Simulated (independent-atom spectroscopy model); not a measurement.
**Y₃Tl₅: calculated X-ray and electron spectroscopy data**

Density 10.023 g/cm³ (from a DFT-relaxed cell); formula mass 1290 g/mol; mass fractions Y 20.7 %, Tl 79.3 %.

**Core-loss edges.** Simulated for a thin specimen: atoms × partial cross section (first Born approximation, Dirac-Hartree-Slater continuum), single scattering, no white lines or giant resonances. Listed are K, p, d and f edges from 35 to 3200 eV; where a pair is split by more than 0.35 of the window only the lower edge is given, and overlap of windows is ignored.

Conditions: 200 keV beam, collection semi-angle 10 mrad, window 100 eV.

| edge (eV) | assignment | relative intensity | cross section (b) |
| --- | --- | --- | --- |
| 74 | Tl O2,3 | 100.0 | 40300 |
| 118 | Tl N6,7 | 38.3 | 15400 |
| 156 | Y M4,5 | 65.7 | 44100 |
| 299 | Y M2,3 | 6.3 | 4240 |
| 385 | Tl N4,5 | 4.4 | 1760 |
| 610 | Tl N3 | 1.3 | 505 |
| 2080 | Y L3 | 0.12 | 81.5 |
| 2389 | Tl M5 | 0.20 | 78.6 |
| 2957 | Tl M3 | 0.036 | 14.6 |

**Photon attenuation.** Calculated by the mixture rule from the Elam, Ravel and Sieber tables (narrow beam).

```
hν (keV)  μ/ρ (cm²/g)  half-value layer (mm)  photo (%)  coherent (%)  incoherent (%)
   8.048        198.1                0.00349       97.3           2.6             0.0
      15        123.4                0.00560       97.6           2.3             0.1
    17.6        111.1                0.00622       97.8           2.1             0.1
   59.54        4.652                  0.149       88.7           9.1             2.2
      80        2.182                  0.317       83.3          11.9             4.8
   122.1        2.705                  0.256       91.5           4.7             3.7
     200       0.8133                  0.850       82.1           6.5            11.4
     356       0.2449                   2.82       60.6           7.4            32.0
   661.7       0.1010                   6.84       33.4           5.5            61.1
```

**Electron-excited X-ray lines.** Calculated thin-foil intensities (RBEB ionisation, xraylib yields and rates) for an ideal detector. Only a fixed set of main lines is modelled (Kα, Kβ; from Sc Lℓ, Lη, Lα, Lβ1-4,6,15, Lγ1-3; from Gd Mα and Mβ, which are rough), and Siegbahn partners within 80 eV are merged at their weighted mean. Lines under 0.5 % are left out.

Conditions: 300 keV beam, spectrum up to 40 keV.

```
energy (keV)  assignment  relative intensity
       1.686        Y Lℓ                 1.5
       1.762        Y Lη                0.56
       1.922     Y Lα1,2                38.5
       1.996       Y Lβ1                16.4
       2.068     Y Lβ3,4                 2.4
       2.270    Tl Mα1,2               100.0
       2.362       Tl Mβ                52.5
       8.953       Tl Lℓ                 3.5
      10.172      Tl Lα2                 6.8
      10.268      Tl Lα1                60.3
      10.994       Tl Lη                0.64
      11.812      Tl Lβ6                0.86
      11.931      Tl Lβ4                 3.1
      12.213      Tl Lβ1                23.6
      12.269   Tl Lβ2,15                12.8
      12.390      Tl Lβ3                 3.4
      14.291      Tl Lγ1                 4.8
      14.625      Tl Lγ2                0.78
      14.738      Tl Lγ3                0.95
      14.933     Y Kα1,2                23.4
      16.734     Y Kβ1,3                 3.8
      17.013       Y Kβ2                0.52
```

**Photoelectron survey.** Simulated survey. Each area is atoms × Dirac-Hartree-Slater cross section × dipole angular factor (unpolarised light) × TPP-2M mean free path, with flat transmission and tabulated elemental binding energies, so there are no chemical shifts. The TPP-2M gap parameter is set to 0, which shortens the paths if the solid is an insulator. Listed are full shells bound by more than 14 eV, with kinetic energy above 150 eV and area above 1 % of the strongest (a doublet is listed only if both partners pass the cuts on binding and kinetic energy, and then whole if its stronger partner passes 1 %); Auger lines and the 2s levels of N, O and F are left out, and shallow levels are bands in real solids.

Conditions: photon energy 1253.6 eV, 60° between source and analyser.

```tsv
binding energy (eV)	assignment	relative intensity
23.1	Y 4p3/2	2.9
24.4	Y 4p1/2	1.5
43.8	Y 4s	1.6
73.5	Tl 5p3/2	9.1
94.6	Tl 5p1/2	3.4
117.8	Tl 4f7/2	100.0
122.2	Tl 4f5/2	78.0
136.0	Tl 5s	3.7
155.8	Y 3d5/2	18.5
157.7	Y 3d3/2	12.7
298.8	Y 3p3/2	19.2
310.6	Y 3p1/2	9.7
385.0	Tl 4d5/2	71.6
392.0	Y 3s	7.3
405.7	Tl 4d3/2	46.7
609.5	Tl 4p3/2	27.8
720.5	Tl 4p1/2	7.6
846.2	Tl 4s	6.5
```
